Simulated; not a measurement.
SiGe:
```cif
data_Ge2Si2
_chemical_formula_sum 'Si2 Ge2'
_space_group_name_H-M_alt 'P63mc'
_space_group_IT_number 186
_space_group_name_Hall 'P 6c -2c'
_cell_length_a 3.90426
_cell_length_b 3.90426
_cell_length_c 6.45402
_cell_angle_alpha 90.000
_cell_angle_beta 90.000
_cell_angle_gamma 120.000
loop_
_atom_site_label
_atom_site_type_symbol
_atom_site_symmetry_multiplicity
_atom_site_Wyckoff_symbol
_atom_site_fract_x
_atom_site_fract_y
_atom_site_fract_z
_atom_site_occupancy
Si1 Si 2 b 0.33333 0.66667 0.37448 1
Ge1 Ge 2 b 0.33333 0.66667 0.00052 1
```

Relaxed at zero pressure with r²SCAN (plane waves, PAW).

### Question
The volume is raised by 6 % and shape and atoms relax at that volume. What pressure results, and how do the axes share the change?

### Answer
-4.3 GPa; a 2.0 %, b 2.0 %, c 1.9 %; the energy rises by 18 meV/atom.

### Question
The gap sampled on the k-mesh is 0.66 eV before. And after?

### Answer
0.61 eV.

### Question
Give the new structure.

### Answer

Space group P6₃mc (No. 186); a = 3.9816 Å, b = 3.9816 Å, c = 6.5782 Å, α = 90.00°, β = 90.00°, γ = 120.00°

```json
[
 {"atom": "Si", "site": "2b", "symmetry": "3m.", "x": "0.3333", "y": "0.6667", "z": "0.3747"},
 {"atom": "Ge", "site": "2b", "symmetry": "3m.", "x": "0.3333", "y": "0.6667", "z": "0.0003"}
]
```

The phase is kept; no other phase was compared at this pressure.

Space group P6_3mc (wurtzite). The first step of the workflow began from a Materials Project structure, measured or hypothetical; the Crystallography Open Database copy checked does not list it. Its standing as an ambient phase is unchecked. The r²SCAN relaxation kept the symmetry of its start; whether a distortion lowers the energy is not shown. Spin–orbit coupling is left out wherever it is not named.

Potentials: the later of the program's two PAW sets.
